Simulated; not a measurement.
**W2Au: course of a relaxation**

Level of theory: DFT r2SCAN, scalar-relativistic, plane waves, PAW. Settings: 500 eV cutoff, 12×12×12 k-mesh, Gaussian smearing of 0.10 eV, no spin polarisation.

What was changed in Sb2Au: Sb → W on all its sites, cell and atoms relaxed.

Spin–orbit coupling is left out, which can shift energies with elements as heavy as these.

Command:

```bash
dft run input.yaml --threads 1 --pin off --max-ram 2560MiB --backend cpu --events-out ev --progress --plain --runs-dir out
```

Input:

```yaml
crystal:
  lattice:
    - [0.0, 3.0545905946, 3.0545905946]
    - [3.0545905946, 0.0, 3.0545905946]
    - [3.0545905946, 3.0545905946, 0.0]
  atoms:
    - { symbol: W, position: [0.25, 0.25, 0.25] }
    - { symbol: W, position: [0.75, 0.75, 0.75] }
    - { symbol: Au, position: [0.0, 0.0, 0.0] }
basis:
  ecutwfc: 500
kpoints:
  mp_grid: { grid: [12, 12, 12] }
hamiltonian:
  xc: r2scan
scf:
  occupations: { method: gaussian, width: 0.1 }
output:
  forces: true
  stress: true
  eigenvalues: true
relax:
  adjacent_minimum: "off"
  f_tol: 0.01
  max_steps: 60
  cell: { stress_tol: 0.1 }
```

F is the free energy. Steps run on the plane waves of an earlier cell, but the last one, and at times one on the way, on a freshly chosen basis, so a repeated geometry can differ a little in energy.

Steps:

```csv
step,F − F(1) (eV),largest force component (eV/Å),V (Å³/atom),P (GPa)
1,0.0000,0.000,19.001,0.17
2,0.0002,0.000,19.047,-0.37
3,0.0000,0.000,19.015,0.00
4,0.0000,0.000,19.015,0.00
```

Relaxed structure:

```cif
data_structure
_symmetry_space_group_name_H-M 'P 1'
_symmetry_Int_Tables_number 1
_cell_length_a 4.3209
_cell_length_b 4.3209
_cell_length_c 4.3209
_cell_angle_alpha 60.000
_cell_angle_beta 60.000
_cell_angle_gamma 60.000
_cell_volume 57.04
loop_
_atom_site_label
_atom_site_type_symbol
_atom_site_fract_x
_atom_site_fract_y
_atom_site_fract_z
_atom_site_occupancy
W1 W 0.25000 0.25000 0.25000 1
W2 W 0.75000 0.75000 0.75000 1
Au1 Au 0.00000 0.00000 0.00000 1
```

Symmetry: Fm-3m, No. 225, cubic system. The conventional cell has a = 6.111 Å, b = 6.111 Å, c = 6.111 Å, α = 90.00°, β = 90.00°, γ = 90.00°. Around W (site symmetry -43m) lie 4 Au at 2.65 Å. Around Au (site symmetry m-3m) lie 8 W at 2.65 Å.

The run converged. It took 63 s on 1 thread of Arm Neoverse V1 (shared host), peak memory 0.52 GiB.